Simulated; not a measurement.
The cell whose phonons are given is a generated cell of Ag: the first start was made by placing the elements on the sites of a structure type, and the end was not matched to a known phase here, so it may be hypothetical. Known forms of Ag include space group No. 225.

Phonons of a relaxed structure of Ag by density-functional perturbation theory (low response-accuracy setting, no LO–TO term) at Γ and zone-boundary points with q components 0 or ½ of the primitive reciprocal vectors. Method: r2SCAN (plane waves to 500 eV, PAW, scalar-relativistic). Γ-centred k-mesh 10×10×14, Fermi–Dirac smearing 0.05 eV. The values are rounded to 5 cm⁻¹; in metals and narrow-gap cells they move by 10 % and more with mesh and smearing.

```xyz
3
Lattice="4.6768 0.0000 0.0000 -2.3384 4.0502 0.0000 0.0000 0.0000 2.7981" Properties=species:S:1:pos:R:3 pbc="T T T"
Ag     0.0000     0.0000     0.0000
Ag     0.0000     2.7001     1.3990
Ag     2.3384     1.3501     1.3990
```

Space group P6/mmm (No. 191).

```json
[
 {"q": "Γ", "wavenumbers (cm⁻¹; i marks imaginary)": "50i, 0 (×3), 70, 100 (×2), 170 (×2)"},
 {"q": "M (½, 0, 0)", "wavenumbers (cm⁻¹; i marks imaginary)": "35i, 20, 50, 60, 80 (×2), 115, 150, 180"},
 {"q": "A (0, 0, ½)", "wavenumbers (cm⁻¹; i marks imaginary)": "45 (×2), 75 (×2), 140, 160, 165 (×3)"},
 {"q": "L (½, 0, ½)", "wavenumbers (cm⁻¹; i marks imaginary)": "35, 70 (×2), 100, 135, 145, 155, 170 (×2)"}
]
```

Q: What do these wavenumbers say about the structure?

A: It is dynamically unstable: imaginary modes at Γ (50i cm⁻¹), M (½, 0, 0) (35i cm⁻¹).

Q: The atoms are displaced along the most unstable mode at Γ (largest move 0.15 Å) and cell and atoms are relaxed. What results?

A: The pattern moves Ag by 1.00 (largest amplitude of each element, relative to the largest of all) and lowers the symmetry to P-3m1 (No. 164) in a cell of 3 atoms. On relaxation it does not go back: it reaches Im-3m (No. 229), bcc (W type), 0.03 eV/atom below the parent; volume -1.2 %. Whether this bcc cell is itself a minimum was not tested: symmetry can hold a relaxation on a saddle.

```cif
data_Ag2
_chemical_formula_sum 'Ag2'
_space_group_name_H-M_alt 'Im-3m'
_space_group_IT_number 229
_space_group_name_Hall '-I 4 2 3'
_cell_length_a 3.26800
_cell_length_b 3.26800
_cell_length_c 3.26800
_cell_angle_alpha 90.000
_cell_angle_beta 90.000
_cell_angle_gamma 90.000
loop_
_atom_site_label
_atom_site_type_symbol
_atom_site_symmetry_multiplicity
_atom_site_Wyckoff_symbol
_atom_site_fract_x
_atom_site_fract_y
_atom_site_fract_z
_atom_site_occupancy
Ag1 Ag 2 a 0.00000 0.00000 0.00000 1
```
(The calculation used a cell of 1 atom; values per cell refer to that cell.)

Q: The atoms are displaced along the most unstable mode at M (½, 0, 0) (largest move 0.15 Å) and cell and atoms are relaxed. What results?

A: The pattern moves Ag by 1.00 (largest amplitude of each element, relative to the largest of all) and lowers the symmetry to Pmmn (No. 59) in a cell of 6 atoms. On relaxation it does not go back: it reaches Fm-3m (No. 225), fcc (Cu type), 0.07 eV/atom below the parent; volume -2.2 %.

Ag is modelled in the cubic space group Fm-3m (No. 225), the fcc (Cu type) structure, Pearson symbol cF4. Lattice parameters: a = b = c = 4.104 Å, α = β = γ = 90.00°. Ag on 4a has 12 Ag at 2.902 Å (cuboctahedral). (Neighbours: up to the widest gap in distance over summed covalent radii, below 1.35, at either atom.)
(The calculation used a cell of 1 atom; values per cell refer to that cell.)

No spin polarisation in the result.
